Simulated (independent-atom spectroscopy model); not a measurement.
# Be₄AlNi: electron backscattering and penetration

Material: Be₄AlNi, density 3.745 g/cm³ (from a DFT-relaxed cell). Monte Carlo simulation with 6000 electron tracks, free-atom Dirac elastic cross sections and the Joy-Luo stopping power; no straggling, secondaries or channelling.

Input settings:

```yaml
task: "sem"
elements: ["Be", "Al", "Ni"]
counts: [4, 1, 1]
density: 3.745   # g/cm^3
beam_energy: [2, 15, 25]   # keV
tilt: 0   # deg
```

Beam tilt 0° from the normal.

| beam (keV) | backscatter coefficient | mean exit energy / beam energy | depth holding 99 % of tracks (nm) | median deposition depth (nm) | radius holding 90 % of exits (nm) |
| --- | --- | --- | --- | --- | --- |
| 2 | 0.19 | 0.65 | 55 | 19 | 29 |
| 15 | 0.18 | 0.62 | 1400 | 510 | 890 |
| 25 | 0.19 | 0.62 | 3500 | 1200 | 2100 |

Run: 1.1 s of CPU time on 1 thread of Intel(R) Xeon(R) Processor @ 2.60GHz (shared host), peak memory 0.87 GiB.
